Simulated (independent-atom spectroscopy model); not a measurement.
## Y₅Tl₃: calculated X-ray and electron spectroscopy data

Density 7.478 g/cm³ (from a DFT-relaxed cell); formula mass 1060 g/mol; mass fractions Y 42.0 %, Tl 58.0 %.

**Photon attenuation.** Computed as the mass-weighted sum of elemental attenuation coefficients from the Elam tables.

| hν (keV) | μ/ρ (cm²/g) | half-value layer (mm) | photo (%) | coherent (%) | incoherent (%) |
| --- | --- | --- | --- | --- | --- |
| 5 | 595.7 | 0.00156 | 98.9 | 1.1 | 0.0 |
| 5.37 | 497.6 | 0.00186 | 98.8 | 1.2 | 0.0 |
| 8.048 | 178.1 | 0.00520 | 97.4 | 2.5 | 0.0 |
| 8.45 | 157.1 | 0.00590 | 97.2 | 2.8 | 0.0 |
| 15 | 96.34 | 0.00962 | 97.4 | 2.5 | 0.1 |
| 59.54 | 4.360 | 0.213 | 89.4 | 8.1 | 2.5 |
| 140.5 | 1.507 | 0.615 | 87.7 | 5.5 | 6.8 |
| 150 | 1.286 | 0.721 | 86.4 | 5.7 | 7.9 |
| 300 | 0.2815 | 3.29 | 62.4 | 7.4 | 30.2 |
| 495 | 0.1294 | 7.16 | 38.8 | 6.2 | 55.0 |

**Photoelectron survey.** Peak areas are calculated for a homogeneous solid (computed cross sections, dipole angular factors, TPP-2M paths, tabulated binding energies of the elements, no chemical shifts). The TPP-2M gap parameter is set to 0, which shortens the paths if the solid is an insulator. Listed are full shells bound by more than 14 eV, with kinetic energy above 150 eV and area above 1 % of the strongest (a doublet is listed only if both partners pass the cuts on binding and kinetic energy, and then whole if its stronger partner passes 1 %); Auger lines and the 2s levels of N, O and F are left out, and shallow levels are bands in real solids.

Conditions: photon energy 1486.7 eV, 90° between source and analyser.

Peaks as binding energy (eV) (assignment, relative intensity): 23.1 (Y 4p3/2, 10.2), 24.4 (Y 4p1/2, 5.3), 43.8 (Y 4s, 5.9), 73.5 (Tl 5p3/2, 12.2), 94.6 (Tl 5p1/2, 4.9), 117.8 (Tl 4f7/2, 100.0), 122.2 (Tl 4f5/2, 78.4), 136.0 (Tl 5s, 5.2), 155.8 (Y 3d5/2, 50.9), 157.7 (Y 3d3/2, 35.1), 298.8 (Y 3p3/2, 69.0), 310.6 (Y 3p1/2, 35.1), 385.0 (Tl 4d5/2, 95.8), 392.0 (Y 3s, 29.2), 405.7 (Tl 4d3/2, 62.8), 609.5 (Tl 4p3/2, 41.2), 720.5 (Tl 4p1/2, 12.8), 846.2 (Tl 4s, 11.4).

**X-ray fluorescence.** Calculated with the Sherman equation for a thick sample under monochromatic light: primary fluorescence only, ideal detector. Only a fixed set of main lines is modelled (Kα, Kβ; from Sc Lℓ, Lη, Lα, Lβ1-4,6,15, Lγ1-3; from Gd Mα and Mβ, which are rough), and Siegbahn partners within 80 eV are merged at their weighted mean. Lines under 1 keV or 0.3 % are left out.

Conditions: 40 keV photons, incidence 45°, take-off 45° from the surface.

```tsv
energy (keV)	assignment	relative intensity	depth (μm)
1.922	Y Lα1,2	0.35	0.84
2.270	Tl Mα1,2	0.39	0.54
8.953	Tl Lℓ	1.6	6.4
10.172	Tl Lα2	4.2	8.6
10.268	Tl Lα1	37.9	8.8
10.994	Tl Lη	0.75	10
11.812	Tl Lβ6	0.74	12
11.931	Tl Lβ4	5.2	12
12.213	Tl Lβ1	34.6	13
12.269	Tl Lβ2,15	11.9	13
12.390	Tl Lβ3	6.2	13
14.291	Tl Lγ1	5.4	10
14.625	Tl Lγ2	1.1	11
14.738	Tl Lγ3	1.1	8.4
14.933	Y Kα1,2	100.0	8.6
16.734	Y Kβ1,3	18.5	9.9
17.013	Y Kβ2	2.6	10
```

The depth is the 1/e sampling depth of each line in this geometry.

**Electron-excited X-ray lines.** Simulated for a thin foil from relativistic binary-encounter-Bethe cross sections with tabulated yields, Coster-Kronig feeding and branching; no absorption or detector response. Only a fixed set of main lines is modelled (Kα, Kβ; from Sc Lℓ, Lη, Lα, Lβ1-4,6,15, Lγ1-3; from Gd Mα and Mβ, which are rough), and Siegbahn partners within 80 eV are merged at their weighted mean. Lines under 0.5 % are left out.

Conditions: 300 keV beam, spectrum up to 10 keV.

Peaks as energy (keV) (assignment, relative intensity): 1.686 (Y Lℓ, 3.9), 1.762 (Y Lη, 1.5), 1.922 (Y Lα1,2, 100.0), 1.996 (Y Lβ1, 42.7), 2.035 (Y Lβ6, 0.61), 2.068 (Y Lβ3,4, 6.4), 2.078 (Y Lβ2,15, 0.51), 2.270 (Tl Mα1,2, 93.6), 2.347 (Y Lγ2,3, 0.87), 2.362 (Tl Mβ, 49.2), 8.953 (Tl Lℓ, 3.3).
